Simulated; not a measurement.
NbH (space group Cmme)

```cif
data_H4Nb4
_chemical_formula_sum 'Nb4 H4'
_space_group_name_H-M_alt 'Cmme'
_space_group_IT_number 67
_space_group_name_Hall '-C 2a 2'
_cell_length_a 3.58814
_cell_length_b 4.76165
_cell_length_c 4.77075
_cell_angle_alpha 90.000
_cell_angle_beta 90.000
_cell_angle_gamma 90.000
loop_
_atom_site_label
_atom_site_type_symbol
_atom_site_symmetry_multiplicity
_atom_site_Wyckoff_symbol
_atom_site_fract_x
_atom_site_fract_y
_atom_site_fract_z
_atom_site_occupancy
Nb1 Nb 4 g 0.00000 0.25000 0.26783 1
H1 H 4 a 0.25000 0.00000 0.00000 1
```
(The calculation used a cell of 4 atoms; values per cell refer to that cell.)

This relaxed cell (volume V₀) is scaled evenly in all directions, its shape held. The atoms relax within the cell's symmetry.

The numbers are results of PBEsol (plane waves to 420 eV, PAW, scalar-relativistic), not measurements. k mesh 16×16×10 (Γ-centred), Fermi-Dirac smearing 0.05 eV. Energies are smeared free energies. Compression counts positive. NbH is run without spin polarisation. NbH was relaxed with its symmetry unable to fall. This structure of NbH comes from the Materials Project and wasn't matched to a measured cell, so whether it has been observed is unchecked. The zero of ΔE is the relaxed starting cell.

### Question
Predict the ΔE (kJ/mol of atoms) and P (GPa) at V/V₀ = 0.964, 0.976, 1.024, 1.048, 1.060.

### Answer
```json
[
 {"V/V₀": "0.964", "ΔE (kJ/mol of atoms)": "0.8", "P (GPa)": "7.8"},
 {"V/V₀": "0.976", "ΔE (kJ/mol of atoms)": "0.4", "P (GPa)": "5.0"},
 {"V/V₀": "1.024", "ΔE (kJ/mol of atoms)": "0.3", "P (GPa)": "-4.4"},
 {"V/V₀": "1.048", "ΔE (kJ/mol of atoms)": "1.3", "P (GPa)": "-8.4"},
 {"V/V₀": "1.060", "ΔE (kJ/mol of atoms)": "2.0", "P (GPa)": "-10.2"}
]
```

(Under strain, the slope of the energy per volume gives the stress and its curvature an elastic modulus.)
